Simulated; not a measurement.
# WF4: start and end of a relaxation

The cell of WF4 is invented: random cell by space group and Wyckoff sites (P6/mmm, No. 191). Its size is a rough estimate.

start.cif

```cif
data_structure
_symmetry_space_group_name_H-M 'P 1'
_symmetry_Int_Tables_number 1
_cell_length_a 3.9558
_cell_length_b 3.9558
_cell_length_c 5.3544
_cell_angle_alpha 90.000
_cell_angle_beta 90.000
_cell_angle_gamma 120.000
_cell_volume 72.56
loop_
_atom_site_label
_atom_site_type_symbol
_atom_site_fract_x
_atom_site_fract_y
_atom_site_fract_z
_atom_site_occupancy
W1 W 0.00000 0.00000 0.50000 1
F1 F 0.33333 0.66667 0.50000 1
F2 F 0.66667 0.33333 0.50000 1
F3 F 0.33333 0.66667 0.00000 1
F4 F 0.66667 0.33333 0.00000 1
```

Level of theory: DFT PBE, scalar-relativistic, plane waves, PAW. Cutoff 420 eV, Gaussian smearing, Γ-centred meshes. Cell and atoms relax first on a coarse mesh and then on a finer one. In between, the cell is made exact in the group found at 0.06 Å. In metals the finer mesh still leaves noise of several meV/atom or more. The steps can't lower the symmetry of their start.

end.cif

```cif
data_structure
_symmetry_space_group_name_H-M 'P 1'
_symmetry_Int_Tables_number 1
_cell_length_a 3.8002
_cell_length_b 3.8002
_cell_length_c 5.0488
_cell_angle_alpha 90.000
_cell_angle_beta 90.000
_cell_angle_gamma 120.000
_cell_volume 63.14
loop_
_atom_site_label
_atom_site_type_symbol
_atom_site_fract_x
_atom_site_fract_y
_atom_site_fract_z
_atom_site_occupancy
W1 W 0.00000 0.00000 0.50000 1
F1 F 0.33333 0.66667 0.50000 1
F2 F 0.66667 0.33333 0.50000 1
F3 F 0.33333 0.66667 0.00000 1
F4 F 0.66667 0.33333 0.00000 1
```

The symmetry stays P6/mmm (No. 191). The volume per atom shrinks by 13.0 %, from 14.5 to 12.6 Å³. The shortest distance goes from 2.28 Å (W–F and F–F) to 2.19 Å (W–F and F–F).

```yaml
Volume_per_atom: 12.6 Å³
Density: 6.8 g/cm³
Energy_over_the_elements: −0.56 eV/atom
Gap_on_the_12×12×8_mesh_of_the_5-atom_cell: 0 eV (a metal)
Net_moment_per_atom: 0.82 μB
Moment_by_site: W 1.7; F 0.6 (×2) μB
```

Energies over the elements count from the elements' standard structures at the same level (F₂ as a molecule), with no fitted energy shifts.

The last run used collinear spin and Gaussian smearing of 0.10 eV. No dispersion correction is applied, so the spacing and binding between layers, chains or molecules are poorly described. Spin–orbit coupling, which can matter for W, is left out. The magnetic state reached may not be the lowest. A structure relaxed within its symmetry needn't be a true minimum. In all, the 3 runs took 86 s on 1 thread of Arm Neoverse V2, on a shared host. Another cell of WF4 relaxed alike, in I-42m, lies 1.53 eV/atom lower, so this cell isn't the stable form at this level.
